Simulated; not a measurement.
## CmPt, relaxed from a CuAu-type start to space group Pm-3m (read at 0.02 Å)

The computed numbers are results of PBE+U (U_eff = 4 eV on Cm 5f), scalar-relativistic (collinear spin) in a plane-wave PAW code at 420 eV, Γ-centred 8×8×8 mesh, 0.05 eV Gaussian smearing; PAW files: the program's generated set soft_2.

```yaml
crystal:
  lattice:
    - [3.57833, 0.00000, 0.00000]
    - [0.00000, 3.57833, 0.00000]
    - [0.00000, 0.00000, 3.58203]
  atoms:
    - { symbol: Cm, position: [0.00000, 0.00000, 0.00000] }
    - { symbol: Pt, position: [0.50000, 0.50000, 0.50000] }
```

This is a trial structure made by placing the elements on a prototype's sites, so it needn't be the stable form.

The geometry is fixed. Moments are started on Cm in several ways. q is the propagation vector of an order in a doubled cell, in units of this cell's reciprocal vectors; doubled cells take an equivalent mesh or are counted from a ferromagnetic run in the same cell, unless said otherwise. Energies count from the first row, the state in which the cell was relaxed.

The starts:
- ferromagnetic
- no spin polarisation
- antiparallel, q = (0, 0, 1/2)
- antiparallel, q = (0, 1/2, 0)
- antiparallel, q = (0, 1/2, 1/2)

Q: Which start ends lowest?

A: Lowest, alike within 0.5 meV/atom: ferromagnetic; antiparallel, q = (0, 1/2, 1/2).

| start | largest typed moment (μB) | ΔE (meV/atom) | gap on the mesh (eV) | P (GPa) | final spin moments (μB) |
| --- | --- | --- | --- | --- | --- |
| ferromagnetic | 7.62* | 0.0 | metal | 0.0 | Cm 6.93 |
| no spin polarisation | 0.00 | 3185.9 | metal | -2.1 | none |
| antiparallel, q = (0, 0, 1/2) | 7.00* | 7.3 | metal | 0.0 | Cm 6.89, -6.89 |
| antiparallel, q = (0, 1/2, 0) | 7.00* | 7.3 | metal | 0.0 | Cm 6.89, -6.89 |
| antiparallel, q = (0, 1/2, 1/2) | 7.00* | -0.3 | metal | 0.0 | Cm 6.91, -6.91 |

A star marks runs that didn't start from the typed moments alone: they went on from the state of an earlier run.

The program noted a lower state or an instability beside: antiparallel, q = (0, 0, 1/2); antiparallel, q = (0, 1/2, 0). The lower rows of the table may be what it saw.

The row without spin polarisation prices the pairing of the open shell's electrons, in one of several fillings that the shell can take under U, not a magnetic ordering energy.

Only orders that fit these small cells were tried, so the real crystal's order may be another.

Spin–orbit coupling is left out. Site moments are of spin, integrated over atomic spheres.

A lower state of the open shells can't be excluded.

Run times: 7 of the runs behind this (inputs of 2 to 4 atoms) took 20 to 66 s of wall time each (median 49 s), on 2 threads (processor not recorded). Among them: PBE+U single point (5 runs, 2 to 4 atoms), 20 to 63 s each; PBE+U fixed-volume relaxation (2 atoms), 49 s. The times give a sense of scale, and aren't a controlled comparison. The program was a development build.
